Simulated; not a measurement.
# ThGa₂: 15 steps of 3.0 fs from 1200 K

All numbers below come from DFT, LDA, all-electron LAPW, scalar-relativistic.

Command: `dft run input.yaml --threads 2 --pin off --max-ram 6144MiB --backend cpu --events-out ev --progress --plain --runs-dir out` The run took 15 min on 2 threads of Arm Neoverse V1 (shared host), peak memory 0.65 GiB.

```yaml
crystal:
  lattice:
    - [4.249, 0.0, 0.0]
    - [-2.1245, 3.6797419407, 0.0]
    - [0.0, 0.0, 4.253]
  atoms:
    - { symbol: Th, position: [0.0, 0.0, 0.0] }
    - { symbol: Ga, position: [0.3333333333, 0.6666666667, 0.5] }
    - { symbol: Ga, position: [0.6666666667, 0.3333333333, 0.5] }
kpoints:
  mp_grid: { grid: [5, 5, 5] }
scf:
  occupations: { method: fermi_dirac, width: 0.08 }
hamiltonian:
  xc: lda
  pseudopotentials: { kind: all_electron, lapw: { basis_error: 0.001 } }
output:
  forces: true
  stress: true
md:
  timestep: 3.0
  n_steps: 15
  ensemble: nve
  temperature: 1200
  initial_velocities: maxwell_boltzmann
  seed: 835471
```

No spin–orbit coupling, which matters for the heavy atoms here.

The geometry is COD entry 1523446, unchecked; take it as a test cell.

Each frame lists Cartesian positions (Å) and forces (eV/Å). Free energies count from the first step, -824591.5547 eV.

Step 0 (t = 0.0 fs): E = 0.0 meV, T = 1200 K, conserved energy 0.0 meV

```
Th    0.0000    0.0000    0.0000     0.000   0.000   0.000
Ga    0.0000    2.4532    2.1265     0.000   0.000   0.000
Ga    2.1245    1.2266    2.1265     0.000   0.000   0.000
```

Step 1 (t = 3.0 fs): E = +3.6 meV, T = 1186 K, conserved energy 0.0 meV

```
Th    0.0021    0.0045    0.0014    -0.027  -0.059  -0.020
Ga    0.0105    2.4447    2.1326    -0.212   0.051   0.011
Ga    2.1071    1.2199    2.1157     0.239   0.008   0.009
```

Step 2 (t = 6.0 fs): E = +14.3 meV, T = 1145 K, conserved energy 0.0 meV

```
Th    0.0041    0.0091    0.0028    -0.057  -0.118  -0.041
Ga    0.0208    2.4363    2.1387    -0.420   0.115   0.022
Ga    2.0901    1.2132    2.1049     0.478   0.004   0.019
```

Step 3 (t = 9.0 fs): E = +31.3 meV, T = 1079 K, conserved energy +0.1 meV

```
Th    0.0061    0.0135    0.0042    -0.089  -0.179  -0.061
Ga    0.0305    2.4281    2.1449    -0.622   0.190   0.034
Ga    2.0736    1.2066    2.0941     0.711  -0.011   0.027
```

Step 4 (t = 12.0 fs): E = +53.7 meV, T = 993 K, conserved energy +0.2 meV

```
Th    0.0081    0.0180    0.0056    -0.123  -0.241  -0.082
Ga    0.0395    2.4201    2.1511    -0.811   0.274   0.047
Ga    2.0580    1.1999    2.0833     0.934  -0.033   0.035
```

Step 5 (t = 15.0 fs): E = +79.6 meV, T = 894 K, conserved energy +0.3 meV

```
Th    0.0101    0.0223    0.0069    -0.159  -0.303  -0.103
Ga    0.0475    2.4124    2.1573    -0.984   0.361   0.061
Ga    2.0435    1.1932    2.0726     1.143  -0.058   0.042
```

Step 6 (t = 18.0 fs): E = +107.2 meV, T = 787 K, conserved energy +0.5 meV

```
Th    0.0120    0.0265    0.0082    -0.195  -0.365  -0.125
Ga    0.0542    2.4052    2.1636    -1.136   0.446   0.076
Ga    2.0305    1.1864    2.0619     1.331  -0.081   0.049
```

Step 7 (t = 21.0 fs): E = +134.4 meV, T = 683 K, conserved energy +0.6 meV

```
Th    0.0138    0.0306    0.0095    -0.232  -0.426  -0.147
Ga    0.0595    2.3986    2.1701    -1.261   0.523   0.091
Ga    2.0192    1.1795    2.0513     1.494  -0.097   0.056
```

Step 8 (t = 24.0 fs): E = +159.1 meV, T = 588 K, conserved energy +0.7 meV

```
Th    0.0155    0.0345    0.0107    -0.269  -0.485  -0.168
Ga    0.0633    2.3925    2.1766    -1.356   0.586   0.106
Ga    2.0097    1.1725    2.0408     1.625  -0.101   0.063
```

Step 9 (t = 27.0 fs): E = +179.5 meV, T = 509 K, conserved energy +0.8 meV

```
Th    0.0171    0.0382    0.0118    -0.304  -0.541  -0.190
Ga    0.0653    2.3873    2.1833    -1.416   0.632   0.119
Ga    2.0022    1.1653    2.0303     1.720  -0.091   0.071
```

Step 10 (t = 30.0 fs): E = +194.2 meV, T = 452 K, conserved energy +0.8 meV

```
Th    0.0186    0.0417    0.0129    -0.336  -0.593  -0.211
Ga    0.0656    2.3828    2.1901    -1.439   0.655   0.131
Ga    1.9969    1.1581    2.0200     1.775  -0.062   0.080
```

Step 11 (t = 33.0 fs): E = +202.4 meV, T = 421 K, conserved energy +0.8 meV

```
Th    0.0200    0.0450    0.0139    -0.366  -0.641  -0.231
Ga    0.0641    2.3791    2.1971    -1.424   0.655   0.140
Ga    1.9938    1.1507    2.0097     1.790  -0.014   0.091
```

Step 12 (t = 36.0 fs): E = +204.1 meV, T = 414 K, conserved energy +0.8 meV

```
Th    0.0213    0.0481    0.0148    -0.392  -0.685  -0.250
Ga    0.0608    2.3762    2.2042    -1.372   0.632   0.146
Ga    1.9929    1.1434    1.9995     1.765   0.053   0.104
```

Step 13 (t = 39.0 fs): E = +199.8 meV, T = 430 K, conserved energy +0.7 meV

```
Th    0.0224    0.0509    0.0156    -0.414  -0.723  -0.267
Ga    0.0559    2.3742    2.2115    -1.289   0.587   0.148
Ga    1.9942    1.1361    1.9895     1.703   0.135   0.120
```

Step 14 (t = 42.0 fs): E = +190.7 meV, T = 465 K, conserved energy +0.6 meV

```
Th    0.0233    0.0535    0.0163    -0.431  -0.755  -0.282
Ga    0.0493    2.3728    2.2191    -1.177   0.525   0.146
Ga    1.9977    1.1290    1.9796     1.608   0.230   0.136
```

Step 15 (t = 45.0 fs): E = +178.1 meV, T = 513 K, conserved energy +0.6 meV

```
Th    0.0241    0.0557    0.0169    -0.442  -0.782  -0.295
Ga    0.0412    2.3722    2.2267    -1.044   0.449   0.141
Ga    2.0031    1.1222    1.9699     1.486   0.333   0.154
```

(1) What is the mean temperature over the last 8 frames?

## Answers

(1) 474 K; so short a run of so small a cell isn't equilibrated.
